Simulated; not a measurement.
Total density of states per atom from DFT-r²SCAN with PAW potentials, in 0.25 eV bins, energy from the Fermi level:

```
E (eV) | states/eV/atom
    -7.85 | ## 0.13
    -7.60 | ### 0.14
    -7.35 | ### 0.17
    -7.10 | #### 0.23
    -6.85 | ######## 0.47
    -6.60 | ########## 0.58
    -6.35 | ############ 0.69
    -6.10 | ################# 0.93
    -5.85 | #################### 1.10
    -5.60 | ################# 0.97
    -5.35 | ##################### 1.17
    -5.10 | ########################## 1.46
    -4.85 | ####################### 1.26
    -4.60 | ################## 1.00
    -4.35 | ################### 1.06
    -4.10 | ####################### 1.28
    -3.85 | ######################### 1.40
    -3.60 | ######################### 1.41
    -3.35 | ############################## 1.67
    -3.10 | ########################## 1.45
    -2.85 | ############################ 1.57
    -2.60 | ############################# 1.63
    -2.35 | ############################# 1.64
    -2.10 | ######################## 1.34
    -1.85 | ##################### 1.14
    -1.60 | ################# 0.92
    -1.35 | ################ 0.88
    -1.10 | ############### 0.82
    -0.85 | ################## 1.00
    -0.60 | ############## 0.77
    -0.35 | ########### 0.61
    -0.10 | ######### 0.51
     0.15 | ########## 0.54
     0.40 | ############# 0.73
     0.65 | ############## 0.76
     0.90 | ############### 0.82
     1.15 | ################# 0.92
     1.40 | ################### 1.07
     1.65 | ######################## 1.36
     1.90 | ###################### 1.21
     2.15 | ############################# 1.62
     2.40 | ################## 1.00
     2.65 | ################## 0.98
     2.90 | ######### 0.48
     3.15 | ####### 0.38
     3.40 | ####### 0.38
     3.65 | ####### 0.38
     3.90 | ####### 0.40
     4.15 | ###### 0.35
     4.40 | ###### 0.35
     4.65 | ##### 0.30
```

Question: Pick the material that matches.
A. NbSb2, C2/m (Nb on 4i, Sb on 4i, Sb on 4i)
B. Ba2CdB2O6, C2/m (Pearson symbol mS22)
C. MnIr, C2/m (Mn on 2d, Ir on 2a)
D. MnBr2, CdI2 type

Answer: C, MnIr, C2/m (Mn on 2d, Ir on 2a). Within 0.5 eV of the Fermi level: Ir 5d 52 %, Mn 3d 34 %, Mn 4s 6 %, outside the projected shells 6 %. Projections are on Löwdin-orthogonalised atomic valence shells; empty p or d shells of many metals are not among them.

The workflow started from a Materials Project entry (that database holds measured and hypothetical structures alike); the Crystallography Open Database copy checked does not list it. COD files the formula under space group No. 123. It may be an ordered model of a mixed-site phase. Whether it is the stable phase at ambient conditions was not checked. Without the spin order the starting cell has space group R-3m, with Mn and Ir on distinct sites; the antiferromagnetic order lowers it to C2/m, and the relaxed cell still lies within 0.15 Å of R-3m. The r²SCAN relaxation kept the symmetry of its start, as lowered by the spin order; its stability against distortions is not shown here. Spin order of the final state: antiferromagnetic, chosen from 4 collinear starts compared on coarse meshes (ties went to the first, and starts can fall back to one state), not a proven ground state. Other orbital occupations within this spin state were not tried. Spin–orbit coupling is left out wherever it is not named.

Potentials: the later of the program's two PAW sets.
